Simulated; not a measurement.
TlCl:
```xyz
2
Lattice="3.9313 0.0000 0.0000 0.0000 3.9313 0.0000 0.0000 0.0000 3.9313" Properties=species:S:1:pos:R:3 pbc="T T T"
Tl     0.0000     0.0000     0.0000
Cl     1.9657     1.9657     1.9657
```

Relaxed with r²SCAN+D4.

Problem. Give the Bader charges and basin volumes of the independent atoms, r²SCAN+D4 in a plane-wave PAW code.

Solution. 

| atom | Bader charge (e) | Bader volume (Å³) |
|---|---|---|
| Tl1 | +0.75 | 30.1 |
| Cl2 | -0.75 | 30.6 |

Space group Pm-3m (CsCl type). The r²SCAN+D4 relaxation kept the symmetry of its start; phonons show weakly imaginary modes. Scalar-relativistic: spin–orbit coupling is off unless named, which matters more the heavier the elements.

Potentials: the later of the program's two PAW sets.
